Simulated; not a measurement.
MgCu3H (anti-perovskite, space group No. 221) at seven volumes, PBEsol in a plane-wave PAW code, scaled uniformly. One row is withheld.

| V (Å³/atom) | P (GPa) |
|---|---|
| 9.829 | 13.72 |
| 10.153 | 8.36 |
| 10.477 | 3.83 |
| 10.801 | 0.00 |
| 11.125 | -3.24 |
| 11.449 | ? |
| 11.773 | -8.28 |

Fit the shown pressures and predict the withheld one.

Third-order Birch–Murnaghan: P = (3/2)B₀(x^(7/2) − x^(5/2))[1 + (3/4)(B′ − 4)(x − 1)] with x = (V₀/V)^(2/3). Least squares on the six rows gives V₀ = 10.801 Å³/atom, B₀ = 117.1 GPa, B′ = 4.59. At V = 11.449, x = 0.9619 and P = -5.97 GPa. The run itself gave -5.97 GPa.

Space group Pm-3m (anti-perovskite). The start of the workflow was typed in or built on a structure type; neither database checked (COD, Materials Project) lists it. Whether it is the stable phase at ambient conditions was not checked. The cell was relaxed with PBEsol under the symmetry of its start; its stability against distortions is not shown here. No spin polarisation was allowed.

Potentials: the earlier of the program's two PAW sets. The files were generated under PBE; for other functionals the program regenerates the frozen cores, and for LDA and PBEsol the local potential too.
